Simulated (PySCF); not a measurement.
A molecule has these computed properties:

orbital gap (B3LYP/def2-TZVP, PySCF; gas phase, geometry PBE0-D3(BJ)/def2-SVP): 8.56 eV
orbital gap (PBE/def2-TZVP, PySCF; gas phase, geometry PBE0-D3(BJ)/def2-SVP): 7.05 eV
mean static polarisability (PBE/def2-TZVP, PySCF; gas phase, geometry PBE0-D3(BJ)/def2-SVP): 61.7 bohr³
dipole moment (B3LYP/def2-TZVP, PySCF; gas phase, geometry PBE0-D3(BJ)/def2-SVP): 0.12 D
mean static polarisability (B3LYP/def2-TZVP, PySCF; gas phase, geometry PBE0-D3(BJ)/def2-SVP): 60.3 bohr³
highest occupied level (B3LYP/def2-TZVP, PySCF; gas phase, geometry PBE0-D3(BJ)/def2-SVP): -7.40 eV
highest occupied level (PBE/def2-TZVP, PySCF; gas phase, geometry PBE0-D3(BJ)/def2-SVP): -6.33 eV
dipole moment (PBE/def2-TZVP, PySCF; gas phase, geometry PBE0-D3(BJ)/def2-SVP): 0.12 D

Problem. Which substance is it?
A. C2H5FTe (SMILES CC[Te]F)
B. C5H10 (SMILES C[C@H]1C[C@@H]1C)
C. C3H8Si2 (SMILES C=C1C[SiH2][SiH2]1)
D. CBr2ClF (SMILES FC(Cl)(Br)Br)

Solution. B, C5H10 (SMILES C[C@H]1C[C@@H]1C). The others differ: CBr2ClF (SMILES FC(Cl)(Br)Br) has dipole moment 0.25 D (PBE/def2-TZVP, PySCF; gas phase, geometry B3LYP-D3(BJ)/def2-SVP) and orbital gap 4.02 eV (PBE/def2-TZVP, PySCF; gas phase, geometry B3LYP-D3(BJ)/def2-SVP); C3H8Si2 (SMILES C=C1C[SiH2][SiH2]1) has dipole moment 0.45 D (PBE/def2-TZVP, PySCF; gas phase, geometry TPSSh-D3(BJ)/def2-SVP) and dipole moment 0.34 D (B3LYP/def2-TZVP, PySCF; gas phase, geometry TPSSh-D3(BJ)/def2-SVP); C2H5FTe (SMILES CC[Te]F) has orbital gap 1.96 eV (PBE/def2-TZVP, PySCF) and highest occupied level -5.03 eV (PBE/def2-TZVP, PySCF).
